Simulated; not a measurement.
How far is this WCl₄ from the hull?

Level of theory: DFT PBE, scalar-relativistic, plane waves, PAW. All cells share a 420 eV cutoff and Γ-centred k meshes spaced at most about 0.3 Å⁻¹ (about 0.25 or finer for metals, 2π included). No spin polarisation.

Formation energies are uncorrected and refer to the elements' standard structures at the same level (Cl₂ as a molecule).

Temperature and zero-point effects are left out. No dispersion correction is applied, so the spacing and binding between layers, chains or molecules are poorly described (P31m, C2/m), and this can change margins and order among such cells. Spin–orbit coupling, which can matter for W, is left out.

The competitors are the elements and 4 reference phases of this chemical system (from databases or known types: WCl2, WCl4, WCl5, WCl6), relaxed at the same level; other known phases may be missing.

The candidate was reached from: random cell.

Space group P31m (No. 157). a = 6.885 Å, b = 6.885 Å, c = 6.658 Å, α = 90.00°, β = 90.00°, γ = 120.00°
```json
{"atom": "W", "site": "1a", "symmetry": "3.m", "x": "0.0000", "y": "0.0000", "z": "0.4032"}
{"atom": "Cl", "site": "3c", "symmetry": "..m", "x": "0.3059", "y": "0.0000", "z": "0.2888"}
{"atom": "Cl", "site": "1a", "symmetry": "3.m", "x": "0.0000", "y": "0.0000", "z": "0.7399"}
```

Problem. Where does it stand against these competitors?

Solution. Not the lowest form: another structure of the same formula lies lower. Its formation energy is -0.592 eV/atom. The lowest competing phase at this composition is this:

```json
{"phase": "WCl4", "space group": "C2/m (No. 12)", "source": "Materials Project", "share of atoms": "1.0000", "ΔE_f (eV/atom)": "-0.892"}
```

The candidate lies 0.30 eV/atom above this phase. The candidate matches no cell in the subsets of the Crystallography Open Database and the Materials Project at hand. A phase this far over the hull is unlikely to be made.
